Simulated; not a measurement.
NaTcO₄ in space group I4_1/a (No. 88; Tc on 4a, Na on 4b, O on 16f) at seven volumes, r²SCAN (plane waves, PAW), shape and atoms relaxed at each. One row is withheld.

| V (Å³/atom) | P (GPa) | gap on the k-mesh (eV) |
|---|---|---|
| 12.441 | 4.02 | 2.97 |
| 12.851 | 2.40 | 3.04 |
| 13.261 | 1.11 | 3.12 |
| 13.671 | 0.00 | 3.19 |
| 14.081 | -0.84 | 3.25 |
| 14.492 | ? | ? |
| 14.902 | -2.14 | 3.37 |

Question: Fit the shown pressures and predict the withheld one.

Answer: Third-order Birch–Murnaghan: P = (3/2)B₀(x^(7/2) − x^(5/2))[1 + (3/4)(B′ − 4)(x − 1)] with x = (V₀/V)^(2/3). Least squares on the six rows gives V₀ = 13.680 Å³/atom, B₀ = 32.10 GPa, B′ = 5.84. At V = 14.492, x = 0.9623 and P = -1.56 GPa. The run itself gave -1.59 GPa.

Question: Do the same for the gap.

Answer: A parabola in y = ln(V/V₀) gives E_g = 3.19 + (2.2)y + (-1)y² eV; at y = 0.0577 that is 3.31 eV. The run gave 3.31 eV.

The workflow started from an entry of the Crystallography Open Database (COD, 296 K). Its standing as an ambient phase is unchecked. Symmetry was held in the r²SCAN relaxation; whether a distortion lowers the energy is not shown. The run is not spin-polarised. Scalar-relativistic: spin–orbit coupling is off unless named, which matters more the heavier the elements.

Potentials: the later of the program's two PAW sets (Tc and Pm come from another file).
